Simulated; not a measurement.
BaO (NiAs type, P6_3/mmc) at seven volumes, DFT-PBEsol with PAW potentials, shape and atoms relaxed at each. One row is withheld.

| V (Å³/atom) | P (GPa) |
|---|---|
| 18.080 | 8.82 |
| 18.676 | 5.38 |
| 19.272 | ? |
| 19.868 | -0.01 |
| 20.465 | -2.11 |
| 21.061 | -3.89 |
| 21.657 | -5.41 |

Problem. Fit the shown pressures and predict the withheld one.

Solution. Third-order Birch–Murnaghan: P = (3/2)B₀(x^(7/2) − x^(5/2))[1 + (3/4)(B′ − 4)(x − 1)] with x = (V₀/V)^(2/3). Least squares on the six rows gives V₀ = 19.866 Å³/atom, B₀ = 75.88 GPa, B′ = 4.45. At V = 19.272, x = 1.0204 and P = 2.46 GPa. The run itself gave 2.47 GPa.

The first step of the workflow began from a Materials Project structure, measured or hypothetical; the Crystallography Open Database copy checked does not list it. It is not the phase usual at ambient conditions (space group No. 225). Symmetry was held in the PBEsol relaxation; whether a distortion lowers the energy is not shown. Scalar-relativistic: spin–orbit coupling is off unless named, which matters more the heavier the elements.

Potentials: the later of the program's two PAW sets.
